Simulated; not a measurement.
Input:

CsCdF₃:
Space group Pm-3m (No. 221); a = b = c = 4.4616 Å, α = β = γ = 90.00°

```tsv
atom	site	symmetry	x	y	z
Cs	1a	m-3m	0.0000	0.0000	0.0000
Cd	1b	m-3m	0.5000	0.5000	0.5000
F	3c	4/mm.m	0.0000	0.5000	0.5000
```

This is the PBEsol-relaxed structure.

All from PBEsol in a plane-wave PAW code, unless another level is named. Estimate the Born charges (a third of the trace).

Cs +1.36, Cd +2.46, F -1.27 e.

Give the electronic dielectric constant ε∞ (DFPT).

2.71.

And the Bader charges?

Cs +0.90, Cd +1.42, F -0.77 e.

The first step of the workflow began from a Materials Project structure, measured or hypothetical; the Crystallography Open Database copy checked does not list it. Its standing as an ambient phase is unchecked. The PBEsol relaxation kept the symmetry of its start; whether a distortion lowers the energy is not shown. Scalar-relativistic: spin–orbit coupling is off unless named, which matters more the heavier the elements.

Potentials: the later of the program's two PAW sets.
